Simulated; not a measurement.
Ga:
```
CELL_PARAMETERS angstrom
      4.35578     0.00000     0.00000
     -2.17789     3.77222     0.00000
      0.00000     0.00000     2.73420
ATOMIC_POSITIONS crystal
  Ga 0.33333 0.66667 0.00000
  Ga 0.66667 0.33333 0.00000
```

Relaxed with r²SCAN. Special points in fractions of this cell's reciprocal vectors: Γ (0.000, 0.000, 0.000); M (0.500, 0.000, 0.000); K (0.333, 0.333, 0.000); A (0.000, 0.000, 0.500); L (0.500, 0.000, 0.500); H (0.333, 0.333, 0.500).

### Question
List the band energies nearest the Fermi level at these points for r²SCAN in a plane-wave PAW code.

### Answer
In eV from the Fermi level; about four levels below and three above (degenerate sets whole), none deeper than 8.9 eV; points with the same levels are listed once.

| k | below | above |
|---|---|---|
| Γ | -0.91 -0.56 -0.56 | 3.59 3.59 6.79 |
| M | -8.81 -7.10 -2.09 | 0.71 9.36 9.43 |
| K | -7.87 -7.87 -3.73 | 5.26 5.26 6.80 |
| A | -6.17 -4.08 | 2.79 2.79 3.25 |
| L | -4.32 -2.82 -2.30 -0.48 | 1.31 5.32 6.88 |
| H | -3.44 -3.44 -1.39 -1.39 -0.16 | 4.71 9.62 9.62 |

Space group P6/mmm. The cell is a constructed one: a structure type filled with these elements; neither database checked (COD, Materials Project) lists it. It is not the phase usual at ambient conditions (space group No. 64). Symmetry was held in the r²SCAN relaxation; its stability against distortions is not shown here. Scalar-relativistic: spin–orbit coupling is off unless named, which matters more the heavier the elements.

Potentials: the earlier of the program's two PAW sets. The files were generated under PBE; for other functionals the program regenerates the frozen cores, and for LDA and PBEsol the local potential too.
